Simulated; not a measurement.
Li (bcc (W type), space group No. 229) at seven volumes, plane-wave PAW LDA, scaled uniformly. One row is withheld.

```json
[
 {"V (Å³/atom)": "17.303", "P (GPa)": "1.66"},
 {"V (Å³/atom)": "17.874", "P (GPa)": "1.03"},
 {"V (Å³/atom)": "18.444", "P (GPa)": "?"},
 {"V (Å³/atom)": "19.014", "P (GPa)": "0.00"},
 {"V (Å³/atom)": "19.585", "P (GPa)": "-0.42"},
 {"V (Å³/atom)": "20.155", "P (GPa)": "-0.79"},
 {"V (Å³/atom)": "20.726", "P (GPa)": "-1.12"}
]
```

Q: Fit the shown pressures and predict the withheld one.

A: P = (3/2)B₀(x^(7/2) − x^(5/2))[1 + (3/4)(B′ − 4)(x − 1)] with x = (V₀/V)^(2/3). Least squares on the six rows gives V₀ = 19.016 Å³/atom, B₀ = 15.0 GPa, B′ = 3.36. At V = 18.444, x = 1.0206 and P = 0.48 GPa. The run itself gave 0.48 GPa.

Space group Im-3m (bcc (W type)). The cell was relaxed with LDA under the symmetry of its start.

Potentials: the earlier of the program's two PAW sets. The files were generated under PBE; for other functionals the program regenerates the frozen cores, and for LDA and PBEsol the local potential too.
